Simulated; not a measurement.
## Notes on a calculation: AcSb (CsCl-type structure)

The computed numbers are results of PBEsol, scalar-relativistic (no spin polarisation) in a plane-wave PAW code at 600 eV, 8×8×8 k-mesh, Gaussian smearing of 0.05 eV; PAW files: the program's generated set soft_2.

This is a trial structure made by placing the elements on a prototype's sites, so it needn't be the stable form.

The start:

```
Ac Sb
1.0
     4.14094    0.00000    0.00000
     0.00000    4.14094    0.00000
     0.00000    0.00000    4.14094
Ac Sb
1 1
Direct
  0.00000 0.00000 0.00000
  0.50000 0.50000 0.50000
```

The first steps of the search for zero pressure:

```tsv
run	level	k-mesh	kind	V (Å³/atom)	P (GPa)	gap on the mesh (eV)
1	PBEsol	8×8×8	fixed cell	35.50	-3.8	metal
2	PBEsol	8×8×8	fixed cell	34.60	-2.7	metal
```

(1) At which volume does PBEsol reach zero pressure?

Answer:

(1) 32.77 Å³/atom, about 7.7 % under the start.

The steps that followed:

```tsv
run	level	k-mesh	kind	V (Å³/atom)	P (GPa)	E − E(final) (meV/atom)	gap on the mesh (eV)
3	PBEsol	8×8×8	fixed cell	32.87	-0.2	0.1	metal
4	PBEsol	8×8×8	fixed cell	32.77	0.0	0.0	metal
```

Cell and atoms are those of this level's equilibrium.

The final structure (symmetry read at 0.01 Å). Symmetry: Pm-3m, No. 221, cubic system. The conventional cell has a = 4.032 Å, b = 4.032 Å, c = 4.032 Å, α = 90.00°, β = 90.00°, γ = 90.00°. Ac (site symmetry m-3m) is surrounded by 8 Sb at 3.49 Å. Sb (site symmetry m-3m) is surrounded by 8 Ac at 3.49 Å. (Neighbours are counted to 15 % beyond the shortest distance.)

- At the final geometry the gap, band path included, is zero (metallic).
- The equation of state gives B0 = 57 GPa and B0′ = 4.1.
- Against the elements' standard states, run alike and uncorrected, the formation energy is -0.99 eV/atom.
- The runs in the table took roughly 0.6 core-minutes.

**What lies behind the numbers.**

Formal charges Ac³⁺, Sb³⁻ balance and leave closed shells on every ion, yet the run finds no gap: the anions' valence bands overlap the cations' empty bands by 0.6 eV on the mesh. A better functional would shrink the overlap, but with one this large it would likely leave a semimetal or metal.

These numbers lack spin–orbit coupling.
